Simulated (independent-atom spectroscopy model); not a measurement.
# SrTiO₃: calculated X-ray and electron spectroscopy data

Density 5.12 g/cm³ (nominal value); formula mass 184 g/mol; mass fractions Sr 47.7 %, Ti 26.1 %, O 26.2 %.

**Photoelectron survey.** Peak areas are calculated for a homogeneous solid (computed cross sections, dipole angular factors, TPP-2M paths, tabulated binding energies of the elements, no chemical shifts). The TPP-2M gap parameter is 3.2 eV. Listed are full shells bound by more than 14 eV, with kinetic energy above 150 eV and area above 1 % of the strongest (a doublet is listed only if both partners pass the cuts on binding and kinetic energy, and then whole if its stronger partner passes 1 %); Auger lines and the 2s levels of N, O and F are left out, and shallow levels are bands in real solids.

Conditions: photon energy 1486.7 eV, 90° between source and analyser.

Peaks as binding energy (eV) (assignment, relative intensity): 20.1 (Sr 4p3/2, 7.6), 21.6 (Sr 4p1/2, 3.9), 32.6 (Ti 3p, 11.4), 38.9 (Sr 4s, 4.6), 58.7 (Ti 3s, 7.3), 134.2 (Sr 3d5/2, 38.0), 136.0 (Sr 3d3/2, 26.2), 270.0 (Sr 3p3/2, 56.6), 280.3 (Sr 3p1/2, 28.9), 358.7 (Sr 3s, 24.6), 453.8 (Ti 2p3/2, 55.8), 460.2 (Ti 2p1/2, 28.6), 532.0 (O 1s, 100.0), 560.9 (Ti 2s, 36.6).

**X-ray optical constants.** With n = 1 − δ + iβ, δ and β are computed by summing Henke factors over the formula unit; they are rough near edges. The attenuation length counts photoabsorption alone, and no critical angle is given where β exceeds 0.3 δ.

```
hν (eV)          δ          β  attenuation length (μm)  critical angle (°)
   62.7  1.223e-01  4.899e-02                   0.0321                   –
  91.84  5.059e-02  1.685e-02                   0.0638                   –
  392.4  3.632e-03  1.660e-03                    0.151                   –
  676.8  1.741e-03  8.186e-04                    0.178                   –
    935  1.010e-03  2.793e-04                    0.378                2.58
 1486.7  4.003e-04  5.540e-05                     1.20                1.62
 2984.3  1.071e-04  1.514e-05                     2.18               0.838
 8047.8  1.503e-05  6.822e-07                     18.0               0.314
  13500  5.270e-06  9.601e-08                     76.1               0.186
  16400  3.488e-06  1.803e-07                     33.4               0.151
22162.9  1.984e-06  6.015e-08                     74.0               0.114
```

The total electron density is 1.41 per Å³.

**Electron mean free paths.** Calculated: TPP-2M for λ, Dirac partial waves of free atoms for elastic scattering, and the effective attenuation length L = λ(1 − 0.738 ω), ω being the single-scattering albedo. The TPP-2M gap parameter is 3.2 eV. Both formulas are extrapolated above 2 keV.

TPP-2M valence count per formula unit: 24; free-electron plasmon energy 23.6 eV.

| energy (eV) | inelastic λ (nm) | elastic (nm) | transport (nm) | albedo | attenuation length (nm) |
| --- | --- | --- | --- | --- | --- |
| 300 | 0.850 | 0.433 | 1.61 | 0.346 | 0.633 |
| 500 | 1.19 | 0.586 | 2.86 | 0.293 | 0.931 |
| 1000 | 1.97 | 0.897 | 6.94 | 0.221 | 1.65 |
| 1200 | 2.26 | 1.01 | 8.93 | 0.202 | 1.92 |
| 1400 | 2.55 | 1.12 | 11.1 | 0.187 | 2.20 |
| 1530 | 2.73 | 1.19 | 12.5 | 0.179 | 2.37 |
| 4490 | 6.52 | 2.54 | 62.8 | 0.094 | 6.07 |
| 8000 | 10.6 | 3.93 | 158 | 0.063 | 10.1 |

**Electron-excited X-ray lines.** Simulated for a thin foil from relativistic binary-encounter-Bethe cross sections with tabulated yields, Coster-Kronig feeding and branching; no absorption or detector response. Only a fixed set of main lines is modelled (Kα, Kβ; from Sc Lℓ, Lη, Lα, Lβ1-4,6,15, Lγ1-3; from Gd Mα and Mβ, which are rough), and Siegbahn partners within 80 eV are merged at their weighted mean. Lines under 0.5 % are left out.

Conditions: 200 keV beam, spectrum up to 10 keV.

```
energy (keV)  assignment  relative intensity
       0.395       Ti Lℓ                 6.1
       0.401       Ti Lη                 2.2
       0.452    Ti Lα1,2                14.8
       0.458      Ti Lβ1                 5.5
       0.525     O Kα1,2               100.0
       0.529    Ti Lβ3,4                 2.0
       1.582       Sr Lℓ                 2.7
       1.649       Sr Lη                 1.0
       1.806    Sr Lα1,2                68.0
       1.872      Sr Lβ1                29.2
       1.943    Sr Lβ3,4                 4.0
       2.196    Sr Lγ2,3                0.51
       4.509    Ti Kα1,2                67.1
       4.932    Ti Kβ1,3                 8.7
```

**Core-loss edges.** Calculated core-loss signals from Born partial cross sections, each subshell integrated from its own tabulated edge; fine structure, white lines and giant resonances are missing. Listed are K, p, d and f edges from 35 to 3200 eV; where a pair is split by more than 0.35 of the window only the lower edge is given, and overlap of windows is ignored.

Conditions: 300 keV beam, collection semi-angle 10 mrad, window 200 eV.

| edge (eV) | assignment | relative intensity | cross section (b) |
| --- | --- | --- | --- |
| 134 | Sr M4,5 | 100.0 | 81500 |
| 270 | Sr M2,3 | 9.4 | 7680 |
| 454 | Ti L2,3 | 11.3 | 9200 |
| 532 | O K | 7.4 | 2010 |
| 1940 | Sr L2,3 | 0.39 | 320 |

**Photoelectron survey.** Simulated without chemical shifts from Dirac-Slater cross sections, dipole angular factors and TPP-2M paths; analyser transmission is flat. The TPP-2M gap parameter is 3.2 eV. Listed are full shells bound by more than 14 eV, with kinetic energy above 150 eV and area above 1 % of the strongest (a doublet is listed only if both partners pass the cuts on binding and kinetic energy, and then whole if its stronger partner passes 1 %); Auger lines and the 2s levels of N, O and F are left out, and shallow levels are bands in real solids.

Conditions: photon energy 1253.6 eV, 60° between source and analyser.

| binding energy (eV) | assignment | relative intensity |
| --- | --- | --- |
| 20.1 | Sr 4p3/2 | 7.7 |
| 21.6 | Sr 4p1/2 | 3.9 |
| 32.6 | Ti 3p | 13.2 |
| 38.9 | Sr 4s | 4.2 |
| 58.7 | Ti 3s | 7.0 |
| 134.2 | Sr 3d5/2 | 48.3 |
| 136.0 | Sr 3d3/2 | 33.2 |
| 270.0 | Sr 3p3/2 | 55.2 |
| 280.3 | Sr 3p1/2 | 27.9 |
| 358.7 | Sr 3s | 21.5 |
| 453.8 | Ti 2p3/2 | 62.3 |
| 460.2 | Ti 2p1/2 | 31.9 |
| 532.0 | O 1s | 100.0 |
| 560.9 | Ti 2s | 31.5 |

**Electron mean free paths.** Calculated: TPP-2M for λ, Dirac partial waves of free atoms for elastic scattering, and the effective attenuation length L = λ(1 − 0.738 ω), ω being the single-scattering albedo. The TPP-2M gap parameter is 3.2 eV. Both formulas are extrapolated above 2 keV.

TPP-2M valence count per formula unit: 24; free-electron plasmon energy 23.6 eV.

```tsv
energy (eV)	inelastic λ (nm)	elastic (nm)	transport (nm)	albedo	attenuation length (nm)
300	0.850	0.433	1.61	0.346	0.633
363	0.958	0.485	2.00	0.324	0.729
900	1.82	0.840	6.04	0.231	1.51
1000	1.97	0.897	6.94	0.221	1.65
2000	3.38	1.42	18.4	0.155	2.99
3000	4.68	1.89	33.7	0.122	4.26
5000	7.13	2.74	74.2	0.088	6.67
10000	12.8	4.65	225	0.054	12.3
```

**Electron-excited X-ray lines.** Line intensities are computed for a thin foil, without absorption or detector efficiency. Only a fixed set of main lines is modelled (Kα, Kβ; from Sc Lℓ, Lη, Lα, Lβ1-4,6,15, Lγ1-3; from Gd Mα and Mβ, which are rough), and Siegbahn partners within 80 eV are merged at their weighted mean. Lines under 0.5 % are left out.

Conditions: 200 keV beam, spectrum up to 10 keV.

| energy (keV) | assignment | relative intensity |
| --- | --- | --- |
| 0.395 | Ti Lℓ | 6.1 |
| 0.401 | Ti Lη | 2.2 |
| 0.452 | Ti Lα1,2 | 14.8 |
| 0.458 | Ti Lβ1 | 5.5 |
| 0.525 | O Kα1,2 | 100.0 |
| 0.529 | Ti Lβ3,4 | 2.0 |
| 1.582 | Sr Lℓ | 2.7 |
| 1.649 | Sr Lη | 1.0 |
| 1.806 | Sr Lα1,2 | 68.0 |
| 1.872 | Sr Lβ1 | 29.2 |
| 1.943 | Sr Lβ3,4 | 4.0 |
| 2.196 | Sr Lγ2,3 | 0.51 |
| 4.509 | Ti Kα1,2 | 67.1 |
| 4.932 | Ti Kβ1,3 | 8.7 |
